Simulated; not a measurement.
Input file for the program:

Input:
```yaml
crystal:
  lattice:
    - [3.4415929783, -3.4415929828, 0.0]
    - [3.4415929783, 3.4415929828, 0.0]
    - [0.0, 0.0, 3.2939474862]
  atoms:
    - { symbol: Mn, position: [0.5, 0.5, 0.5] }
    - { symbol: Mn, position: [0.0, 0.0, 0.0] }
    - { symbol: F, position: [0.3038585641, 0.3038585641, 0.0] }
    - { symbol: F, position: [0.6961414359, 0.6961414359, 0.0] }
    - { symbol: F, position: [0.1961414323, 0.8038585677, 0.5] }
    - { symbol: F, position: [0.8038585677, 0.1961414323, 0.5] }
kpoints:
  mp_grid: { grid: [6, 6, 8] }
  band_path:
    path:
      - [[0.0, 0.0, 0.0], [-0.5, 0.5, 0.0], [-0.4999999993, 0.5000000007, 0.0]]  # Γ-Y-C_0
      - [[0.4999999993, 0.4999999993, 0.0], [0.0, 0.0, 0.0], [0.0, 0.0, 0.5], [0.4999999993, 0.4999999993, 0.5]]  # Σ_0-Γ-Z-A_0
      - [[-0.4999999993, 0.5000000007, 0.5], [-0.5, 0.5, 0.5], [-0.5, 0.5, 0.0]]  # E_0-T-Y
      - [[0.0, 0.0, 0.0], [0.0, 0.5, 0.0], [0.0, 0.5, 0.5], [0.0, 0.0, 0.5], [-0.5, 0.5, 0.5]]  # Γ-S-R-Z-T
      - [VBM, CBM]
    npoints: 10
hamiltonian:
  xc: r2scan
  pseudopotentials: { kind: paw }
magnetization: { spin_polarized: true }
scf:
  n_extra_bands: 17
  convergence: { dr2_threshold: 0.0000000001 }
  occupations: { method: gaussian, width: 0.02 }
checkpoint: { write: static.run }
output:
  forces: true
  stress: true
  eigenvalues: true
  cutoff_correction: 700 eV
  dos:
    e_range: [-15.0, 12.0]
    de: 0.05
    nscf_kmesh: { grid: [9, 9, 13] }
    projected: { site_lists: { cell: [F, Mn] } }
```

Output (shortened):

```
Pseudopotential: Mn, paw, valence charge 15
Pseudopotential: F, paw, valence charge 7
Functional definition: r2SCAN
Crystal: 6 atoms, lattice volume = 78.031 Å³
Basis set: ecut = 500 eV, 1949 PW (Γ), exchange–correlation on 144×144×100 points (64 copies of the dense FFT grid, shifted against one another)
Bands: 46, of which v1, the nominal top of the filled ones, is band 29 counted from 1 (28 counted from 0)
Symmetry: 8 space group operations
Space group: Cmmm (ITA 65), of the structure as read, at distance tolerance 4.3e-5 Å
k-points: 65 of 288
Starting magnetic order: altermagnet, d-wave, planar spin-momentum locking; spin-degenerate planes through Γ normal to [0 1 0], [1 0 0] of the run's lattice
SCF iter   1: F=—  HF=-11064.521948 eV  |F-HF|=—  |Δ(HF+E_count)|=         —  Δρ=1.47e-1 (↑1.47e-1 ↓1.47e-1)  dr2=5.67e1  dr2_τ=1.29e-1  dr2_m=5.00e-1  M=0.000 μB ∫|m|=8.855 μB  β_m=0.30  ethr=3.10e-3  ⟨swp⟩=5.1  Hψ=22554  notcnv=0  defer=358
Mixer restart at iter 1: flushing history
preconditioner: auto → Resta (q_TF=auto, 2.597 Å⁻¹)
spin=Collinear: Resta preconditioning applied to the charge; magnetization (m = ρ↑ − ρ↓) channel mixes plain (no charge-response kernel on spin).
SCF iter   2: F=—  HF=-11051.552708 eV  |F-HF|=—  |Δ(HF+E_count)|=    1.30e1  Δρ=5.54e-2 (↑5.54e-2 ↓5.54e-2)  dr2=9.24e0  dr2_τ=1.50e-1  dr2_m=3.13e-1  M=0.000 μB ∫|m|=9.384 μB  β_m=0.30  ethr=3.10e-3  ⟨swp⟩=4.0  Hψ=12527  notcnv=0  defer=1466  κ⁻¹=1.0e0(r=1)
SCF iter   3: F=—  HF=-11050.340244 eV  |F-HF|=—  |Δ(HF+E_count)|=    1.21e0  Δρ=2.13e-2 (↑2.13e-2 ↓2.13e-2)  dr2=1.08e0  dr2_τ=1.30e-2  dr2_m=5.21e-2  M=0.000 μB ∫|m|=9.553 μB  β_m=0.30  ethr=3.10e-3  ⟨swp⟩=3.0  Hψ=12334  notcnv=0  defer=1402  κ⁻¹=1.3e-2(r=2)…
SCF iter   4: F=—  HF=-11051.694919 eV  |F-HF|=—  |Δ(HF+E_count)|=    1.35e0  Δρ=1.45e-2 (↑1.45e-2 ↓1.45e-2)  dr2=4.24e-1  dr2_τ=6.69e-3  dr2_m=1.56e-2  M=0.000 μB ∫|m|=9.616 μB  β_m=0.30  ethr=1.86e-3  ⟨swp⟩=2.7  Hψ=9245  notcnv=0  defer=1370  κ⁻¹=4.0e-3(r=3)…
SCF iter   5: F=—  HF=-11052.775526 eV  |F-HF|=—  |Δ(HF+E_count)|=    1.08e0  Δρ=5.41e-3 (↑5.41e-3 ↓5.41e-3)  dr2=5.40e-2  dr2_τ=1.15e-3  dr2_m=1.69e-3  M=0.000 μB ∫|m|=9.681 μB  β_m=0.30  ethr=7.31e-4  ⟨swp⟩=3.0  Hψ=10590  notcnv=0  defer=1366  κ⁻¹=6.8e-5(r=4)
SCF iter   6: F=—  HF=-11052.775554 eV  |F-HF|=—  |Δ(HF+E_count)|=         —  Δρ=2.66e-3 (↑2.66e-3 ↓2.66e-3)  dr2=1.31e-2  dr2_τ=3.91e-4  dr2_m=7.80e-4  M=0.000 μB ∫|m|=9.686 μB  β_m=0.30  ethr=9.30e-5  ⟨swp⟩=2.0  Hψ=6836  notcnv=0  defer=1366
Mixer restart at iter 6: flushing history
SCF iter   7: F=—  HF=-11052.776764 eV  |F-HF|=—  |Δ(HF+E_count)|=   1.21e-3  Δρ=2.03e-3 (↑2.03e-3 ↓2.03e-3)  dr2=8.64e-3  dr2_τ=1.88e-4  dr2_m=4.53e-4  M=0.000 μB ∫|m|=9.687 μB  β_m=0.30  ethr=2.25e-5  ⟨swp⟩=2.0  Hψ=7013  notcnv=0  defer=1348  κ⁻¹=1.0e0(r=1)
SCF iter   8: F=—  HF=-11052.779338 eV  |F-HF|=—  |Δ(HF+E_count)|=   2.57e-3  Δρ=4.11e-4 (↑4.11e-4 ↓4.11e-4)  dr2=3.81e-4  dr2_τ=8.55e-6  dr2_m=7.01e-6  M=0.000 μB ∫|m|=9.690 μB  β_m=0.30  ethr=1.49e-5  ⟨swp⟩=2.9  Hψ=10208  notcnv=0  defer=1348  κ⁻¹=5.8e-3(r=2)
SCF iter  19: F=-11052.779529 eV  HF=-11052.779529 eV  |F-HF|=7.28e-12  |Δ(HF+E_count)|=  9.09e-12  Δρ=7.76e-8 (↑7.76e-8 ↓7.71e-8)  dr2=5.53e-12  dr2_τ=1.28e-13  dr2_m=2.36e-12  M=0.000 μB ∫|m|=9.689 μB  ethr=1.00e-12  ⟨swp⟩=8.7  Hψ=28517  notcnv=0
SCF 1 converged in 19 iterations: F = -11052.779529 eV  dr2 = 5.53e-12
Stability not checked (another_mixer)
NSCF: frozen V_eff on 52 k-points
NSCF: frozen V_eff on 52 k-points
NSCF: frozen V_eff on 52 k-points
NSCF: frozen V_eff on 52 k-points
NSCF: frozen V_eff on 52 k-points
NSCF: frozen V_eff on 15 k-points
NSCF: frozen V_eff on 18 k-points
NSCF: frozen V_eff on 50 k-points
NSCF: frozen V_eff on 20 k-points
NSCF: frozen V_eff on 38 k-points
NSCF: frozen V_eff on 17 k-points
NSCF: frozen V_eff on 34 k-points
NSCF: frozen V_eff on 6 k-points
NSCF: frozen V_eff on 125 k-points
NSCF: frozen V_eff on 175 k-points
SCF converged after 19 iterations
Magnetization: 0.0000 μB (29.0000 up, 29.0000 down)
Absolute magnetization: 9.6911 μB (∫|ρ↑−ρ↓|, with the PAW one-centre terms)
Spin contamination: 4.9615 ħ² per cell (⟨S²⟩ above its minimum at these occupations)
Per-site moments (μB) at R_I (Å): [(-4.215841692830666, 0.8627499493469825), (4.2158416614759435, 0.8627499379973765), (-0.02829859568632841, 0.8627499379973765), (-0.028298595686328303, 0.8627499379973765), (0.028298599292374726, 0.8627499493469825), …
Free energy (F): -11052.779529 eV
Harris-Foulkes:  -11052.779529 eV  (|F-HF|=7.28e-12)
Internal energy: -11052.779529 eV  (E = F + TS)
E sigma→0 (E₀):  -11052.779529 eV
Estimated correction to a cutoff of 700 eV: -0.035026 eV
Fermi energy:    7.706568 eV
--- Per-component energies (eV) ---
  E_band       = -876.600503
  E_kinetic    = 1429.202523
  E_local      = -7225.756150  (includes V_loc(G=0)·N_el)
  E_nonlocal   = 811.553445
  E_hartree    = 2885.575574
  E_xc         = -528.632557
  E_vxc        = -776.067312  (∫ρ·V_xc dr)
  E_paw        = -3455.661062  (= ΣΔE_a)
  E_vpaw       = -942.358690  (= ΣTr[D̂ρ^β])
  E_aug_tail   = 0.004239  (compensation charges beyond the density's cutoff)
  E_vtau       = 55.670206  (kinetic-family band-sum trace: ∫τ·v_τ [+ j·A + Jᵃ·Aᵃ] dr)
  E_ewald      = -4968.373890
  E_core_change = -0.691652  (= ΣΔE_core)
  E_smearing   =  0.000000  (= −TS)
  E_closure    =  0.000000  (closes the sum)
  Σ components = -11052.779529   (vs F -11052.779529, Δ=0.00e0)
  [band-id]    e_kinetic+e_local+e_nonlocal+2·e_hartree+e_vxc+e_vpaw+e_augmentation_tail+e_vtau = -876.600589   (vs E_band -876.600503, Δ=-8.59e-5)
--- Forces (eV/Å), atoms counted from 1 ---
  atom   1  Mn     0.00000000     0.00000000     0.00000000
  atom   2  Mn     0.00000000     0.00000000     0.00000000
  atom   3  F     -0.00000086     0.00000000     0.00000000
  atom   4  F      0.00000086     0.00000000     0.00000000
  atom   5  F      0.00000000    -0.00000126     0.00000000
  atom   6  F      0.00000000     0.00000126     0.00000000
  max |Σ_I F_I| component: 0.00e0 eV/Å
--- Stress (GPa, compression-positive) ---
       -0.000352       0.000000       0.000000
        0.000000      -0.000353       0.000000
        0.000000       0.000000       0.000451
  P = ⅓ Tr σ = -0.0001 GPa (-0.001 kbar)
--- Band table (eV; the first three rows and the last of 130) ---
  k-point 0 ↑: bands = ["-77.5633", "-70.9887", "-45.1067", "-45.0581", "-45.0569", "-38.5911", "-38.5178", "-38.5133", "-18.9387", "-18.4371", "-18.4222", "-18.3571", "-1.2199", "-0.2830", "0.1421", "0.2516", "0.7319", "0.7466", "0.7649", "0.8226", "1.6757", …
  k-point 1 ↑: bands = ["-77.5631", "-70.9885", "-45.1062", "-45.0599", "-45.0579", "-38.5900", "-38.5184", "-38.5175", "-18.9023", "-18.4368", "-18.4245", "-18.3595", "-1.1212", "-0.2531", "0.1886", "0.2346", "0.5808", "0.5930", "0.8843", "0.9695", "1.4163", …
  k-point 2 ↑: bands = ["-77.5628", "-70.9880", "-45.1049", "-45.0673", "-45.0575", "-38.5875", "-38.5304", "-38.5168", "-18.8057", "-18.4442", "-18.4301", "-18.3652", "-0.8602", "-0.1961", "0.1620", "0.2609", "0.4570", "0.4977", "0.8684", "1.0319", "1.0790", …
  k-point 64 ↓: bands = ["-77.5622", "-70.9872", "-45.1032", "-45.0777", "-45.0569", "-38.5841", "-38.5473", "-38.5160", "-18.5676", "-18.4990", "-18.4629", "-18.3986", "-0.8116", "-0.6711", "-0.2029", "-0.1191", "0.2974", "0.7030", "0.8163", "1.0338", …
```

Cost: around 5 core-minutes (rough) on shared cores.

Space group P4_2/mnm (rutile). The r²SCAN relaxation kept the symmetry of its start, as lowered by the spin order. The run started spin-polarised, with moments set by site (left out of the input above). Final magnetic state: antiferromagnetic, chosen from 5 collinear starts compared on coarse meshes (ties went to the first, and starts can fall back to one state), not a proven ground state. Other orbital occupations within this spin state were not tried. No Hubbard U is applied. Point labels and valley counts follow the cell and symmetry of the run, lower than the named group.

Potentials: the later of the program's two PAW sets.

The program is a plane-wave DFT code.
